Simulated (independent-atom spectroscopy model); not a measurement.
Calculated thin-foil intensities (RBEB ionisation, xraylib yields and rates) for an ideal detector. Only a fixed set of main lines is modelled (Kα, Kβ; from Sc Lℓ, Lη, Lα, Lβ1-4,6,15, Lγ1-3; from Gd Mα and Mβ, which are rough), and Siegbahn partners within 80 eV are merged at their weighted mean. Lines under 0.5 % are left out. Conditions: 100 keV beam, spectrum up to 20 keV.

**Question.** Every element of the compound shows at least one peak. Which elements are present, and in what ratio?

```
energy (keV)  relative intensity
       1.037                 4.9
       1.068                 1.9
       1.188               100.0
       1.219                42.3
       1.239                30.2
       1.272                11.7
       1.291                 5.5
       2.050                75.9
       2.127                35.3
       5.546                 1.8
       6.269                42.2
       6.940                 3.6
       6.977                18.5
       7.097                 5.0
       7.367                 7.1
       8.105                 3.2
       8.266                 2.1
       8.413                 2.1
       9.362                 4.3
       9.443                37.7
       9.876                71.3
      10.840                0.51
      10.854                 1.9
      10.980                10.2
      11.071                15.1
      11.235                 2.3
      11.248                 7.7
      12.942                 2.9
      13.361                0.61
```

In this model the signal per atom, relative to the largest, is 0.659 for the peak at 1.188, 0.557 for the peak at 6.269, 1.00 for the peak at 2.050.

**Answer.** TbGe₂Pt. Assignments: 1.037 Ge Lℓ, 1.068 Ge Lη, 1.188 Ge Lα1,2, 1.219 Ge Lβ1, 1.239 Tb Mα1,2, 1.272 Tb Mβ, 1.291 Ge Lβ3,4, 2.050 Pt Mα1,2, 2.127 Pt Mβ, 5.546 Tb Lℓ, 6.269 Tb Lα1,2, 6.940 Tb Lβ4, 6.977 Tb Lβ1, 7.097 Tb Lβ3, 7.367 Tb Lβ2,15, 8.105 Tb Lγ1, 8.266 Pt Lℓ, 8.413 Tb Lγ2,3, 9.362 Pt Lα2, 9.443 Pt Lα1, 9.876 Ge Kα1,2, 10.840 Pt Lβ6, 10.854 Pt Lβ4, 10.980 Ge Kβ1,3, 11.071 Pt Lβ1, 11.235 Pt Lβ3, 11.248 Pt Lβ2,15, 12.942 Pt Lγ1, 13.361 Pt Lγ3. Intensity over signal per atom gives Ge 100.0/0.659 ≈ 150, Tb 42.2/0.557 ≈ 76, Pt 75.9/1.00 ≈ 76, in the ratio 2 : 1 : 1.
